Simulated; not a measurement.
## TaC (rock salt): frozen-phonon scan

TaC (rock salt)

```yaml
crystal:
  lattice:
    - [0.00000, 4.47586, 4.47586]
    - [2.23793, 0.00000, 2.23793]
    - [2.23793, 2.23793, 0.00000]
  atoms:
    - { symbol: C, position: [0.00000, 0.00000, 0.00000] }
    - { symbol: C, position: [0.50000, 0.00000, 0.00000] }
    - { symbol: Ta, position: [0.25000, 0.50000, 0.50000] }
    - { symbol: Ta, position: [0.75000, 0.50000, 0.50000] }
```

The atoms are displaced by Q × the pattern below (from a DFPT mode at L = (0.5, 0.0, 0.0), largest move 1; Q in Å), at fixed cell. It is one choice among 2 degenerate patterns. (q is in reciprocal vectors of the primitive cell; the cell shown is doubled to hold the pattern.)

| atom | x | y | z |
|---|---|---|---|
| C1 | -0.285 | 0.520 | -0.805 |
| C2 | 0.285 | -0.520 | 0.805 |

Atoms not listed stay in place.

These are PBE (plane waves to 420 eV, PAW, scalar-relativistic) values and carry that method's errors. k mesh 9×18×18 (Γ-centred), Fermi-Dirac smearing 0.05 eV. The energy includes the smearing's −TS. Stress and pressure are positive under compression. With partly filled bands, energies and forces of such displacements shift with the k mesh and the smearing. Spin-orbit coupling is left out, though Ta is heavy. TaC is run without spin polarisation. TaC was relaxed with its symmetry unable to fall. The zero of ΔE is the undisplaced structure.

```csv
Q (Å),ΔE (meV/cell),−dE/dQ from forces (eV/Å),P (GPa)
-0.280,1285,9.130,11.5
-0.233,894,7.636,8.0
-0.187,572,6.125,5.1
-0.140,322,4.595,2.9
-0.093,143,3.068,1.3
-0.047,36,1.539,0.3
0.000,0,0.000,0.0
0.047,36,-1.539,0.3
0.093,143,-3.068,1.3
0.140,322,-4.595,2.9
0.187,572,-6.125,5.1
0.233,894,-7.636,8.0
0.280,1285,-9.130,11.5
```

Key numbers:

- Energy at Q = 0.280 Å = 1285 meV/cell
- Space group of the distorted cell = P-1 (No. 2), lowered from Fm-3m
- Symmetry of the curve = even: the same for both signs
- Shape of the curve = a single well with its minimum at or next to zero displacement
- Harmonic wavenumber from the curvature (finite differences) = 611 cm⁻¹
- Wavenumber by perturbation theory (DFPT, on another k mesh) = 612 cm⁻¹

(A displaced cell: forces are minus the slopes of the energy, force constants its curvatures, and phonons follow from these.)
